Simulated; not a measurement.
**CmSb (NiAs-type structure)**

The computed numbers are results of PBE, scalar-relativistic (collinear spin) in a plane-wave PAW code at 420 eV, Γ-centred 10×10×6 mesh, 0.05 eV Gaussian smearing; PAW files: the program's generated set soft_2.

```cif
data_structure
_symmetry_space_group_name_H-M 'P 1'
_symmetry_Int_Tables_number 1
_cell_length_a 4.4323
_cell_length_b 4.4323
_cell_length_c 7.6290
_cell_angle_alpha 90.000
_cell_angle_beta 90.000
_cell_angle_gamma 120.000
_cell_volume 129.79
loop_
_atom_site_label
_atom_site_type_symbol
_atom_site_fract_x
_atom_site_fract_y
_atom_site_fract_z
_atom_site_occupancy
Cm1 Cm 0.00000 0.00000 0.00000 1
Cm2 Cm 0.00000 0.00000 0.50000 1
Sb1 Sb 0.33333 0.66667 0.25000 1
Sb2 Sb 0.66667 0.33333 0.75000 1
```

This is a trial structure: such lanthanide and actinide compounds mostly take the rock-salt structure.

Magnetic state: ferromagnetic, site spin moments Cm 6.81; Sb -0.09 μB.

The cell is relaxed to zero pressure at this level.

Path: Γ–M–K–Γ–A–L–H–A | L–M | H–K, with Γ = (0.000, 0.000, 0.000), M = (0.500, 0.000, 0.000), K = (0.333, 0.333, 0.000), A = (0.000, 0.000, 0.500), L = (0.500, 0.000, 0.500), H = (0.333, 0.333, 0.500) in reciprocal vectors of the calculation's cell.

Is it a metal or an insulator, and if it has a gap, where are the band edges on this path?

A metal: bands cross the Fermi level.

Bands as a text map, energy in eV from the Fermi level (dashes), each leg drawn with the same width, + spin up, o spin down, # both:
```
  5.57 |+++##+ ooooo#+ #++##+++   +##o  +o oooooo#+++++ o#oo  +oooo+oo +++ 
  5.14 |ooo+oo#oo +++++ oo+ooo +++## o++o+ooooo + oooo +o oo##oooooo+++++++
  4.71 |oo###oo##+++++ + +##oooooo# ++oo  ####++oo ooooo++##oooo### oo++   
  4.29 | ++ ###oooo++  +## ++  oo+ + +  ++    ##++++  o +  ++o###oo+++oo   
  3.86 |+#+o o#+++#ooo o+o  #++#+##   +#oo####ooo##o+++#  #####++++##o  oo 
  3.43 |o+#+##++++  oooo# ##+o#++ooo  ooo +++++++  +#+  o ++#++++++ o##o oo
  3.00 |  o##+++++++ oo#o#ooo +#o+ oooo ++++++++     o#ooo+++++++++    ##oo
  2.57 |+o#o+#    o##++#++++o+o  o#o  #++       ####+  #           ####  ++
  2.14 |o +++ oooooo   +#++++oo###+++++#     ooo    o#o ++  ooooooo ++++++ 
  1.71 | ##+ +#ooo+++++  o +# +oo+++++  ooooo     +   ++++ooo   ooo++++++++
  1.29 |++ooooo###o#+  +  oo ++++o## o##oooooo++++ ++###o oo#######        
  0.86 |##oooooooo#ooooo#oooo#####oooooo######oooooooooooo##ooooooooooooooo
  0.43 |o##ooooo##ooooooo#oo#ooo#o                          #oooooo     ooo
  0.00 |--++++++----------++-----+---------------------------++++++--------
 -0.43 |##ooo+++     ooo  +#####oo#+                         ++++++      oo
 -0.86 |  ##+oo## o##+++####   o# o########++        #####+##oooo##    o#++
 -1.29 |ooooo##o#####o  o##ooooo##+     ########oo o#+#   #######oo   o+   
 -1.71 |+++######  ########+++++  o+          o##+#+#o        +############
 -2.14 |    + oo#####o ##+o        o+++         +#o#   +++      oooo#      
 -2.57 |    o#++++  +##+ #        ++ooo#+       ##+##+#ooo   oo#++++#######
 -3.00 |++++##++++++++++#+#+++++++##++++########+++++#++++###+++++++++##+++
 -3.43 |+++#+ o++++#####+++#+++++#++++++++++++++++++++++++++#oo  +++++++###
 -3.86 |ooo+ ++ooo#++++++  +ooooo++                         +++#ooo    ++++
 -4.29 |+++    +++          +++++                               +++        
 -4.71 |                                                                   
 -5.14 |                                                                   
 -5.57 |                                                                   
 -6.00 |                                                                   
        Γ      M      K      Γ      A      L      H      AL       MH      K
```

Formal charges Cm³⁺, Sb³⁻ leave Cm³⁺ with an open 5f⁷ shell. The run still finds no gap: within 0.1 eV of the Fermi level the projected states are 53 % Cm 6d, 41 % Sb 5p.

Without a U the 5f levels of Cm lie too near the Fermi level, so their share of the states there, and what hangs on it, is overstated. No spin–orbit coupling, a notable omission for heavy elements. Site moments are of spin, integrated over atomic spheres.

The run behind this (4 atoms in its input, 3 SCF iterations) needed 2.2 min of wall time on 2 threads (processor not recorded). The program was a development build.
